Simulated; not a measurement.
Relaxed-ion elastic tensor of BeSe (CsCl type, Pm-3m) in GPa (Voigt order), plane-wave PAW PBEsol; density 5.07 g/cm³, 14.41 Å³ per atom.

```tsv
	1	2	3	4	5	6
1	106	68.7	68.7	0.0	0.0	0.0
2	68.7	106	68.7	0.0	0.0	0.0
3	68.7	68.7	106	0.0	0.0	0.0
4	0.0	0.0	0.0	-15.0	0.0	0.0
5	0.0	0.0	0.0	0.0	-15.0	0.0
6	0.0	0.0	0.0	0.0	0.0	-15.0
```

**Question.** Is the crystal mechanically stable?

**Answer.** No: the smallest eigenvalue of C is -15.0 GPa.

The cell is a constructed one: a structure type filled with these elements; neither database checked (COD, Materials Project) lists it. COD files the formula under space group No. 216, so this cell is another polymorph or a model. Whether it is the stable phase at ambient conditions was not checked. The cell was relaxed with PBEsol under the symmetry of its start. At this level the phase is dynamically unstable (imaginary phonons). As this level gives no gap, shear constants depend on the k-mesh and smearing (Fermi–Dirac, 0.1 eV here).

Potentials: the earlier of the program's two PAW sets. The files were generated under PBE; for other functionals the program regenerates the frozen cores, and for LDA and PBEsol the local potential too.
